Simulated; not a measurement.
ZrIr (rock salt), relaxed with PBE (plane waves, PAW): a = 5.428 Å, b = 5.428 Å, c = 5.428 Å, α = 90.00°, β = 90.00°, γ = 90.00°.

ΔH_f (eV/atom): -0.50
B₀ by P(V) fit (GPa): 155

Problem. The same phase is relaxed and computed with PBEsol in the same code. What are the cell and these values now?

Solution. a = b = c = 5.363 Å, α = β = γ = 90.00°.

- ΔH_f (eV/atom): -0.43
- B₀ by P(V) fit (GPa): 170

Typed or built starts, not in the databases checked: ZrIr, rock salt. All cells were relaxed under the symmetry of their starts (and spin orders); stability against distortions was not tested throughout. Rows with no word on spin ran without spin polarisation. Spin–orbit coupling is left out wherever it is not named.

Potentials: the earlier of the program's two PAW sets. The files were generated under PBE; for other functionals the program regenerates the frozen cores, and for LDA and PBEsol the local potential too.

The program is a plane-wave DFT code.

Formation energies count from the lowest solids of the elements computed at the same level, not from gases.
